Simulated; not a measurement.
How far is this Y3AlN4 from the hull?

These are results of DFT PBE, scalar-relativistic, plane waves, PAW, not measurements. Settings: cutoff 420 eV, Γ-centred meshes spaced at most about 0.3 Å⁻¹, and about 0.25 Å⁻¹ or finer for metals (2π included), Gaussian smearing. No spin polarisation.

Formation energies are uncorrected and refer to the elements' standard structures at the same level (N₂ as a molecule).

Temperature and zero-point effects are left out.

The competitors are the elements and 8 reference phases of this chemical system (from databases or known types: AlN, Y2Al, Y3Al2, YAl, YAl2, YAl2N3, YAl3, YN), relaxed at the same level; other known phases may be missing.

The candidate was reached from: Y and Al ordered on rock salt sites.

```cif
data_structure
_symmetry_space_group_name_H-M 'Pm-3m'
_symmetry_Int_Tables_number 221
_cell_length_a 4.7802
_cell_length_b 4.7802
_cell_length_c 4.7802
_cell_angle_alpha 90.000
_cell_angle_beta 90.000
_cell_angle_gamma 90.000
_cell_volume 109.23
loop_
_atom_site_label
_atom_site_type_symbol
_atom_site_symmetry_multiplicity
_atom_site_Wyckoff_symbol
_atom_site_fract_x
_atom_site_fract_y
_atom_site_fract_z
_atom_site_occupancy
Y1 Y 3 c 0.50000 0.00000 0.50000 1
Al1 Al 1 a 0.00000 0.00000 0.00000 1
N1 N 3 d 0.00000 0.50000 0.00000 1
N2 N 1 b 0.50000 0.50000 0.50000 1
```

The lowest competing mixture at this composition:

| phase | space group | source | share of atoms | ΔE_f (eV/atom) |
| --- | --- | --- | --- | --- |
| AlN | P6_3mc (No. 186) | COD | 0.2500 | -1.368 |
| YN | Fm-3m (No. 225) | textbook type | 0.7500 | -1.699 |

Problem. What are the hull's energy here, the candidate's formation energy and its margin?

Solution. The hull lies at -1.616 eV/atom, the weighted sum of the last column. The candidate has -1.289 eV/atom, which is 0.33 eV/atom above it. The candidate matches no cell in the subsets of the Crystallography Open Database and the Materials Project at hand. A phase this far over the hull is unlikely to be made.
